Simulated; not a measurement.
A starting guess for HfO$_{2}$:

```xyz
6
Lattice="4.8877 0.0000 0.0000 0.0000 4.8877 0.0000 0.0000 0.0000 3.1477" Properties=species:S:1:pos:R:3 pbc="T T T"
Hf     0.0000     0.0000     0.0000
Hf     2.4439     2.4439     1.5739
O      1.4906     1.4906     0.0000
O      3.9344     0.9533     1.5739
O      0.9533     3.9344     1.5739
O      3.3972     3.3972     0.0000
```

Task: What pressure and largest force component does DFT-PBEsol with PAW potentials find here?

Result: 0.5 GPa and 0.11 eV/Å.

Task: Cell and atoms are relaxed under the start's symmetry. What changes?

Result: The volume shrinks by 0.4 % and the energy changes by -7 meV/atom; space group P4_2/mnm. Structure at the end of this first relaxation, on a coarse k-mesh:
```xyz
6
Lattice="4.8302 0.0000 0.0000 0.0000 4.8302 0.0000 0.0000 0.0000 3.2096" Properties=species:S:1:pos:R:3 pbc="T T T"
Hf     0.0000     0.0000     0.0000
Hf     2.4151     2.4151     1.6048
O      1.4734     1.4734     0.0000
O      3.8884     0.9417     1.6048
O      0.9417     3.8884     1.6048
O      3.3568     3.3568     0.0000
```

A made-up cell: these elements were put on the sites of a structure type; the Crystallography Open Database copy checked does not list it. It is not the phase usual at ambient conditions (monoclinic, space group No. 14). The PBEsol relaxation kept the symmetry of its start; its stability against distortions is not shown here. No spin polarisation was allowed. Spin–orbit coupling is left out wherever it is not named.

Potentials: the later of the program's two PAW sets.
